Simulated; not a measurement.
A run. Input:

Input:
```yaml
crystal:
  lattice:
    - [0.0, 2.9059500929, 2.9059500929]
    - [2.9059500929, 0.0, 2.9059500929]
    - [2.9059500929, 2.9059500929, 0.0]
  atoms:
    - { symbol: Hg, position: [0.0, 0.0, 0.0] }
    - { symbol: S, position: [0.25, 0.25, 0.25] }
kpoints:
  mp_grid: { grid: [12, 12, 12] }
basis: { xc_grid: 2 }
hamiltonian:
  xc: lda
  pseudopotentials: { kind: paw }
scf:
  occupations: { method: gaussian, width: 0.05 }
relax:
  f_tol: 0.002
  max_steps: 60
  cell: { stress_tol: 0.008 }
output: { eigenvalues: true }
```

Output (shortened):

```
Pseudopotential: Hg, paw, valence charge 20
Pseudopotential: S, paw, valence charge 6
Functional definition: SPW92
Crystal: 2 atoms, lattice volume = 49.079 Å³
Basis set: ecut = 420 eV, 941 PW (Γ), exchange–correlation on 60×60×60 points (8 copies of the dense FFT grid, shifted against one another)
Bands: 17, of which v1, the nominal top of the filled ones, is band 13 counted from 1 (12 counted from 0)
Symmetry: 24 space group operations
Space group: F-43m (ITA 216), of the structure as read, at distance tolerance 3.7e-5 Å
k-points: 72 of 1728 (time reversal used)
SCF iter   1: F=—  HF=-14392.312756 eV  |F-HF|=—  |Δ(HF+E_count)|=         —  Δρ=6.56e-3  dr2=2.40e-2  ethr=1.77e-3  ⟨swp⟩=5.8  Hψ=6157  notcnv=0
preconditioner: auto → none
SCF iter   2: F=—  HF=-14392.305876 eV  |F-HF|=—  |Δ(HF+E_count)|=   6.88e-3  Δρ=2.54e-3  dr2=1.60e-3  ethr=9.22e-5  ⟨swp⟩=2.6  Hψ=2488  notcnv=0
SCF iter   3: F=—  HF=-14392.305450 eV  |F-HF|=—  |Δ(HF+E_count)|=   4.26e-4  Δρ=1.16e-3  dr2=3.61e-4  ethr=6.15e-6  ⟨swp⟩=2.0  Hψ=1873  notcnv=0
SCF iter   4: F=—  HF=-14392.305367 eV  |F-HF|=—  |Δ(HF+E_count)|=   8.30e-5  Δρ=3.31e-4  dr2=4.70e-5  ethr=1.39e-6  ⟨swp⟩=2.3  Hψ=1820  notcnv=0
SCF iter   5: F=—  HF=-14392.305354 eV  |F-HF|=—  |Δ(HF+E_count)|=   1.36e-5  Δρ=2.84e-5  dr2=2.15e-7  ethr=1.81e-7  ⟨swp⟩=2.0  Hψ=1798  notcnv=0
SCF iter   6: F=-14392.305353 eV  HF=-14392.305353 eV  |F-HF|=5.05e-9  |Δ(HF+E_count)|=   3.96e-8  Δρ=5.05e-6  dr2=7.62e-9  ethr=3.85e-10  ⟨swp⟩=5.0  Hψ=5262  notcnv=0
SCF 1 converged in 6 iterations: F = -14392.305353 eV  dr2 = 7.62e-9
relax step   1: F+E_penalty+E_count = -14392.30535349 eV  Δ(F+E_penalty+E_count) = +0.000e0 eV  max|allowed force component| = 1.758e-16 eV/Å  Δτ_max = 0.0000 Å  P =  0.000 GPa  Ω = 49.079 Å³  (6 SCF iters, dr2 threshold 1.00e-7 eV, accepted)
Crystal: 2 atoms, lattice volume = 49.079 Å³
iter 1 solved again at ethr=7.10e-8 eV; its pass at ethr=3.10e-3 eV (dr2=1.85e-5 eV) is discarded
SCF iter   1: F=—  HF=-14392.305352 eV  |F-HF|=—  |Δ(HF+E_count)|=         —  Δρ=5.11e-6  dr2=8.04e-9  ethr=7.10e-8  ⟨swp⟩=3.0  Hψ=9542  notcnv=0
preconditioner: auto → none
SCF iter   2: F=—  HF=-14392.305353 eV  |F-HF|=—  |Δ(HF+E_count)|=   1.54e-6  Δρ=1.81e-6  dr2=9.61e-10  ethr=3.09e-11  ⟨swp⟩=2.3  Hψ=2133  notcnv=0
SCF iter   3: F=—  HF=-14392.305353 eV  |F-HF|=—  |Δ(HF+E_count)|=  1.49e-10  Δρ=7.70e-7  dr2=1.42e-10  ethr=3.70e-12  ⟨swp⟩=1.2  Hψ=1276  notcnv=0
SCF iter   4: F=—  HF=-14392.305353 eV  |F-HF|=—  |Δ(HF+E_count)|=  7.28e-12  Δρ=1.14e-7  dr2=7.45e-12  ethr=5.46e-13 (applied; sched 1.00e-12)  ⟨swp⟩=3.0  Hψ=1860  notcnv=0
SCF iter   5: F=—  HF=-14392.305353 eV  |F-HF|=—  |Δ(HF+E_count)|=  3.64e-12  Δρ=4.40e-8  dr2=7.00e-13  ethr=2.86e-14 (applied; sched 1.00e-12)  ⟨swp⟩=2.0  Hψ=1797  notcnv=0
SCF iter   6: F=-14392.305353 eV  HF=-14392.305353 eV  |F-HF|=1.82e-12  |Δ(HF+E_count)|=  1.82e-12  Δρ=7.96e-9  dr2=1.53e-14  ethr=1.00e-12  ⟨swp⟩=4.0  Hψ=4036  notcnv=0
SCF 2 converged in 6 iterations: F = -14392.305353 eV  dr2 = 1.53e-14
relax step   2: F+E_penalty+E_count = -14392.30535349 eV  Δ(F+E_penalty+E_count) = -2.314e-9 eV  max|allowed force component| = 1.758e-16 eV/Å  Δτ_max = 0.0000 Å  P =  0.000 GPa  Ω = 49.079 Å³  stress off target by 3.25e-4 GPa  SCF on the basis re-selected at …
basis re-selected at this cell: Δ(F+E_penalty+E_count) = -2.314e-9 eV, ΔP = +0.000 GPa vs the last step
the relaxation is at rest under the 24 symmetry operations that the run kept from its start: a minimum is not shown …
SCF converged after 6 iterations
Stability not checked: this state was not tested for a lower state beside it, because too few of the mixer's solves of this state at the end of the SCF gave a …
Free energy (F): -14392.305353 eV
Harris-Foulkes:  -14392.305353 eV  (|F-HF|=1.82e-12)
Internal energy: -14392.305301 eV  (E = F + TS)
E sigma→0 (E₀):  -14392.305327 eV
Entropy (-TS):   -0.000052 eV (-0.026 meV/atom)
Fermi energy:    8.402546 eV
--- Per-component energies (eV) ---
  E_band       = -495.768217
  E_kinetic    = 710.404244
  E_local      = -3405.752993  (includes V_loc(G=0)·N_el)
  E_nonlocal   = 110.278693
  E_hartree    = 1444.836160
  E_xc         = -314.624629
  E_vxc        = -348.996320  (∫ρ·V_xc dr)
  E_paw        = -10223.375348  (= ΣΔE_a)
  E_vpaw       = -451.375037  (= ΣTr[D̂ρ^β])
  E_aug_tail   = 0.000881  (compensation charges beyond the density's cutoff)
  E_ewald      = -2714.801599
  E_core_change = 0.729290  (= ΣΔE_core)
  E_smearing   = -0.000052  (= −TS)
  E_closure    =  0.000000  (closes the sum)
  Σ components = -14392.305353   (vs F -14392.305353, Δ=0.00e0)
  [band-id]    e_kinetic+e_local+e_nonlocal+2·e_hartree+e_vxc+e_vpaw+e_augmentation_tail = -495.768213   (vs E_band -495.768217, Δ=3.98e-6)
--- Forces (eV/Å), atoms counted from 1 ---
  atom   1  Hg     0.00000000     0.00000000     0.00000000
  atom   2  S      0.00000000     0.00000000     0.00000000
  max |Σ_I F_I| component: 2.41e-16 eV/Å
--- Stress (GPa, compression-positive) ---
       -0.000325       0.000000       0.000000
        0.000000      -0.000325       0.000000
        0.000000       0.000000      -0.000325
  P = ⅓ Tr σ = -0.0003 GPa (-0.003 kbar)
--- Band table (eV; the first three rows and the last of 72) ---
  k-point 0: bands = ["-106.1420", "-54.4604", "-54.4604", "-54.4604", "-5.0592", "1.1094", "1.1094", "1.1094", "2.0681", "2.0681", "7.7440", "8.3848", "8.3848", "8.3848", "14.1930", "14.1930", "14.1930"]
  k-point 1: bands = ["-106.1420", "-54.4605", "-54.4604", "-54.4604", "-5.0217", "1.1167", "1.1273", "1.1273", "2.0662", "2.0662", "7.2048", "8.3103", "8.3103", "8.8053", "13.9526", "14.2944", "14.2944"]
  k-point 2: bands = ["-106.1420", "-54.4606", "-54.4604", "-54.4604", "-4.9177", "1.1553", "1.1746", "1.1746", "2.0648", "2.0648", "6.3195", "8.1128", "8.1128", "9.3105", "13.6581", "14.5421", "14.5421"]
  k-point 71: bands = ["-106.1420", "-54.4611", "-54.4610", "-54.4608", "-4.2719", "1.4515", "1.6194", "1.9086", "1.9999", "2.8973", "3.0243", "5.3757", "5.9354", "12.1670", "13.4781", "14.9427", "15.9628"]
--- Relaxed structure (1 steps of the walk, 1 accepted, 1 SCFs on fresh bases) ---
  F+E_penalty+E_count = -14392.30535349 eV   max|allowed force component| = 1.758e-16 eV/Å   (the final SCF, on the basis selected at the relaxed cell)
  cell:  # Å, volume = 49.0789 Å³
    - [0.0, 2.9059500929, 2.9059500929]
    - [2.9059500929, 0.0, 2.9059500929]
    - [2.9059500929, 2.9059500929, 0.0]
  atoms:
    - { symbol: Hg, position: [0.0, 0.0, 0.0] }
    - { symbol: S, position: [0.25, 0.25, 0.25] }
```

Cost: about 9 core-seconds (a rough figure) on shared cores.

The LDA relaxation kept the symmetry of its start. Spin–orbit coupling is left out wherever it is not named.

Potentials: the later of the program's two PAW sets.

The program is a plane-wave DFT code.
